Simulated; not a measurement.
## Computed tetragonal (Bain) path: Li3Sb (space group Fm-3m)

Li$_{3}$Sb (space group Fm-3m)

```
Li3Sb
1.0
    0.00000     3.27246     3.27246
    3.27246     0.00000     3.27246
    3.27246     3.27246     0.00000
Li Sb
3 1
Cartesian
  3.27246   3.27246   3.27246
  4.90869   4.90869   4.90869
  1.63623   1.63623   1.63623
  0.00000   0.00000   0.00000
```

The cubic crystal is stretched along [001] and shrunk across it; the ratio is the stretch along the axis over the stretch across it, 1 for the crystal above. The volume and the fractional atomic positions are held.

All values below come from r2SCAN (plane waves to 500 eV, PAW, scalar-relativistic). E is the zero-smearing estimate. Compression counts positive. Meshes differ from point to point; differences under 1 meV/atom mean nothing. k meshes: 12×12×12, 13×13×13, 14×14×14. σ∥ − σ⊥ is the stress along the axis minus that across it. Li3Sb was relaxed with its symmetry unable to fall. Spin-orbit coupling is left out, though Sb is heavy. The zero of ΔE is the cubic cell at ratio 1.

| ratio | ΔE (meV/atom) | σ∥ − σ⊥ (GPa) | P (GPa) |
|---|---|---|---|
| 0.660 | 233 | 20.7 | 4.3 |
| 0.694 | 165 | 16.1 | 3.2 |
| 0.707 | 145 | 14.7 | 2.8 |
| 0.729 | 115 | 12.5 | 2.3 |
| 0.763 | 78 | 9.6 | 1.6 |
| 0.797 | 52 | 7.2 | 1.1 |
| 0.831 | 32 | 5.4 | 0.7 |
| 0.866 | 19 | 3.9 | 0.4 |
| 0.900 | 10 | 2.6 | 0.2 |
| 0.934 | 4 | 1.6 | 0.1 |
| 0.969 | 1 | 0.7 | 0.0 |
| 1.000 | 0 | 0.0 | 0.0 |
| 1.003 | 0 | -0.1 | 0.0 |
| 1.037 | 1 | -0.8 | 0.0 |
| 1.071 | 4 | -1.6 | 0.1 |
| 1.106 | 8 | -2.3 | 0.2 |
| 1.140 | 14 | -3.1 | 0.3 |

What the scan shows:

```
Quantity                                                                        Result
-------------------------------------------------------------------  -----------------
Starting structure (ratio 1) on this path                            an energy minimum
Shear constant C′ = (C11 − C12)/2 (fit near ratio 1, atoms clamped)             11 GPa
```

(A scan under strain: stresses follow from slopes of the energy per volume, elastic moduli from its curvatures.)
